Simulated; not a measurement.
SnS:
```xyz
4
Lattice="1.8403 -5.4483 0.0000 1.8403 5.4483 0.0000 0.0000 0.0000 5.5722" Properties=species:S:1:pos:R:3 pbc="T T T"
Sn     1.8403     3.8926     4.1792
Sn     1.8403    -3.8926     1.3931
S      1.8403    -3.3437     4.1792
S      1.8403     3.3437     1.3931
```

Relaxed with LDA. Special points in fractions of this cell's reciprocal vectors: Γ (0.000, 0.000, 0.000); Y (-0.500, 0.500, 0.000); C0 (-0.279, 0.721, 0.000); Σ0 (0.279, 0.279, 0.000); Z (0.000, 0.000, 0.500); A0 (0.279, 0.279, 0.500); E0 (-0.279, 0.721, 0.500); T (-0.500, 0.500, 0.500); S (0.000, 0.500, 0.000); R (0.000, 0.500, 0.500).

**Question.** List the band energies nearest the Fermi level at these points for DFT-LDA with spin–orbit coupling with PAW potentials.

**Answer.** In eV from the Fermi level; about four levels below and three above (degenerate sets whole), none deeper than 8.9 eV; points with the same levels are listed once.

```
k                     below                above
--  -----------------------  -------------------
Γ   -1.55 -1.55 -1.45 -1.45  1.96 1.96 3.21 3.21
Y   -1.57 -1.57 -0.16 -0.16  0.46 0.46 2.12 2.12
C0  -2.06 -2.06 -1.16 -1.16  0.79 0.79 2.26 2.26
Z   -2.04 -2.04 -2.04 -2.04  2.13 2.13 2.13 2.13
A0  -1.04 -1.04 -1.00 -1.00  1.19 1.19 1.25 1.25
T   -0.72 -0.72 -0.72 -0.72  1.84 1.84 1.84 1.84
S   -1.87 -1.87 -1.62 -1.62  1.16 1.16 1.59 1.59
R   -1.08 -1.08 -1.08 -1.08  1.29 1.29 1.29 1.29
```

Space group Cmcm. The workflow started from a Materials Project entry (that database holds measured and hypothetical structures alike); the Crystallography Open Database files this formula in space group No. 63, but the cells were not matched. It is not the phase usual at ambient conditions (space group No. 62). The LDA relaxation kept the symmetry of its start; its stability against distortions is not shown here. A crystal of weakly bound layers computed without a dispersion correction: the cell and the soft elastic constants depend strongly on that.

Potentials: the later of the program's two PAW sets.
